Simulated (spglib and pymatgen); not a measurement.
```yaml
crystal:
  lattice:
    - [4.18268, 0.00000, 0.00000]
    - [0.00000, 4.18268, 0.00000]
    - [0.00000, 0.00000, 4.18268]
  atoms:
    - { symbol: K, position: [0.50000, 0.50000, 0.50000] }
    - { symbol: Mn, position: [0.00000, 0.00000, 0.00000] }
    - { symbol: F, position: [0.50000, 0.00000, 0.00000] }
    - { symbol: F, position: [0.00000, 0.50000, 0.00000] }
    - { symbol: F, position: [0.00000, 0.00000, 0.50000] }
```

Problem. Give the reciprocal lattice vectors (with 2π) and the volume of the Brillouin zone.

Solution. rows in 1/Å:
```
1.5022  0.0000  0.0000
0.0000  1.5022  0.0000
0.0000  0.0000  1.5022
```

Zone volume 3.390 Å⁻³.

Problem. How many irreducible k-points remain of a Γ-centred 6×6×6 mesh, with time reversal?

Solution. 20 of 216.

Structure: Materials Project mp-555123, relaxed with DFT. Worked out with spglib and pymatgen to 0.01 Å.
